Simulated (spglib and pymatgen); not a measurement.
An unreduced description of a crystal follows.

```cif
data_As2Mn2
_chemical_formula_sum 'As2 Mn2'
_space_group_name_H-M_alt 'P 1'
_space_group_IT_number 1
_cell_length_a 3.74748
_cell_length_b 5.71623
_cell_length_c 3.74748
_cell_angle_alpha 90.000
_cell_angle_beta 60.000
_cell_angle_gamma 90.000
loop_
_space_group_symop_operation_xyz
  'x, y, z'
loop_
_atom_site_label
_atom_site_type_symbol
_atom_site_fract_x
_atom_site_fract_y
_atom_site_fract_z
_atom_site_occupancy
As1 As 0.12728 0.61184 0.70287 1
As2 As 0.79395 0.11184 0.36953 1
Mn1 Mn 0.46061 0.36184 0.03620 1
Mn2 Mn 0.46061 0.86184 0.03620 1
```

Problem. Determine the space group and list the independent atoms.

Solution. Hexagonal, point group 6/mmm, Pearson symbol hP4, NiAs type structure; the primitive cell holds 4 atoms. Sites, in one of the equivalent choices of origin:

Space group P6₃/mmc (No. 194); a = b = 3.747 Å, c = 5.716 Å, α = β = 90.00°, γ = 120.00°

```json
[
 {"atom": "Mn", "site": "2a", "symmetry": "-3m.", "x": "0.0000", "y": "0.0000", "z": "0.0000"},
 {"atom": "As", "site": "2c", "symmetry": "-6m2", "x": "0.3333", "y": "0.6667", "z": "0.2500"}
]
```

The structure is the DFT-relaxed one (GGA, GGA+U or r2SCAN) of Materials Project entry mp-610. By spglib and pymatgen, symprec 0.01 Å.
